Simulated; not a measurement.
NiH2O2:
```cif
data_H2NiO2
_chemical_formula_sum 'Ni1 H2 O2'
_space_group_name_H-M_alt 'P-3m1'
_space_group_IT_number 164
_space_group_name_Hall '-P 3 2"'
_cell_length_a 3.17419
_cell_length_b 3.17419
_cell_length_c 4.68001
_cell_angle_alpha 90.000
_cell_angle_beta 90.000
_cell_angle_gamma 120.000
loop_
_atom_site_label
_atom_site_type_symbol
_atom_site_symmetry_multiplicity
_atom_site_Wyckoff_symbol
_atom_site_fract_x
_atom_site_fract_y
_atom_site_fract_z
_atom_site_occupancy
Ni1 Ni 1 a 0.00000 0.00000 0.00000 1
H1 H 2 d 0.66667 0.33333 0.42084 1
O1 O 2 d 0.66667 0.33333 0.21303 1
```
The run is spin-polarised.

Relaxed at zero pressure with DFT-PBE with PAW potentials.

Q: The volume is raised by 3 % and shape and atoms relax at that volume. What pressure results, and how do the axes share the change?

A: -0.7 GPa; a 0.2 %, b 0.2 %, c 2.6 %; the energy rises by 1 meV/atom.

Q: The gap sampled on the k-mesh is 1.18 eV before. And after?

A: 1.18 eV.

Q: Give the new structure.

A: 
Space group P-3m1 (No. 164); a = b = 3.181 Å, c = 4.799 Å, α = β = 90.00°, γ = 120.00°

| atom | site | symmetry | x | y | z |
|---|---|---|---|---|---|
| Ni | 1a | -3m. | 0.0000 | 0.0000 | 0.0000 |
| H | 2d | 3m. | 0.6667 | 0.3333 | 0.4101 |
| O | 2d | 3m. | 0.6667 | 0.3333 | 0.2075 |

The phase is kept; no other phase was compared at this pressure.

The workflow started from a Materials Project entry (that database holds measured and hypothetical structures alike); the Crystallography Open Database copy checked does not list it. Whether it is the stable phase at ambient conditions was not checked. Symmetry was held in the PBE relaxation; whether a distortion lowers the energy is not shown. The state shown is ferromagnetic. It is not the ground state: the four antiferromagnetic orders compared with it on coarse meshes all came out slightly lower in energy. No Hubbard U is applied. A crystal of weakly bound layers computed without a dispersion correction: the cell and the soft elastic constants depend strongly on that.

Potentials: the later of the program's two PAW sets.
